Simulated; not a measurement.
Ni$_{2}$Ge (space group P6_3/mmc)

```xyz
6
Lattice="3.9789 0.0000 0.0000 -1.9894 3.4458 0.0000 0.0000 0.0000 5.0358" Properties=species:S:1:pos:R:3 pbc="T T T"
Ni     1.9894     1.1486     1.2589
Ni     0.0000     2.2972     3.7768
Ni     0.0000     0.0000     0.0000
Ni     0.0000     0.0000     2.5179
Ge     1.9894     1.1486     3.7768
Ge     0.0000     2.2972     1.2589
```

Grid over V/V₀ and (c/a)/(c/a)₀, subscript 0 meaning the relaxed cell; the conventional c axis lies along z; no internal relaxation.

The numbers are results of r2SCAN (plane waves to 500 eV, PAW, scalar-relativistic), not measurements. k mesh 14×14×9 (Γ-centred), Fermi-Dirac smearing 0.05 eV. Compression counts positive. With partly filled bands, the response to shear is sensitive to the k mesh, so small differences along c/a are uncertain. Ni2Ge is run without spin polarisation. Ni2Ge was relaxed with its symmetry unable to fall. This structure of Ni2Ge comes from the Materials Project and wasn't matched to a measured cell, so whether it has been observed is unchecked. The last digit holds for this mesh only.

Changes of σzz (GPa) from the point V/V₀ = 1.000, (c/a)/(c/a)₀ = 1.000 when one coordinate moves alone (two changes are said to add if the coupling is within 5 % of the smaller one, nearly so within 20 %):

```
point                               change
----------------------------------  ------
V/V₀ = 1.000, (c/a)/(c/a)₀ = 0.920   15.50
V/V₀ = 1.000, (c/a)/(c/a)₀ = 0.947    9.11
V/V₀ = 1.000, (c/a)/(c/a)₀ = 0.973    3.99
V/V₀ = 0.920, (c/a)/(c/a)₀ = 1.000   18.01
V/V₀ = 0.947, (c/a)/(c/a)₀ = 1.000   11.04
V/V₀ = 0.973, (c/a)/(c/a)₀ = 1.000    5.09
V/V₀ = 1.027, (c/a)/(c/a)₀ = 1.000   -4.35
V/V₀ = 1.053, (c/a)/(c/a)₀ = 1.000   -8.06
V/V₀ = 1.080, (c/a)/(c/a)₀ = 1.000  -11.23
V/V₀ = 1.000, (c/a)/(c/a)₀ = 1.027   -3.02
V/V₀ = 1.000, (c/a)/(c/a)₀ = 1.053   -5.32
V/V₀ = 1.000, (c/a)/(c/a)₀ = 1.080   -7.18
```

**Question.** What is the change at V/V₀ = 1.027, (c/a)/(c/a)₀ = 0.920, where both move, and how far is it from the sum?

**Answer.** The sum of the single changes is -4.35 + (15.50) = 11.15; the calculation gives 9.55, so the coupling contributes -1.60 (over 20 % of the smaller single change, not additive).

**Question.** Do the two effects add at V/V₀ = 1.080, (c/a)/(c/a)₀ = 1.027? Give the computed change.

**Answer.** The sum of the single changes is -11.23 + (-3.02) = -14.25; the calculation gives -13.30, so the coupling contributes 0.95 (over 20 % of the smaller single change, not additive).

**Question.** Do the two effects add at V/V₀ = 1.027, (c/a)/(c/a)₀ = 0.973? Give the computed change.

**Answer.** The sum of the single changes is -4.35 + (3.99) = -0.36; the calculation gives -0.79, so the coupling contributes -0.43 (under 20 % of the smaller single change, nearly additive).

(A scan under strain: stresses follow from slopes of the energy per volume, elastic moduli from its curvatures.)
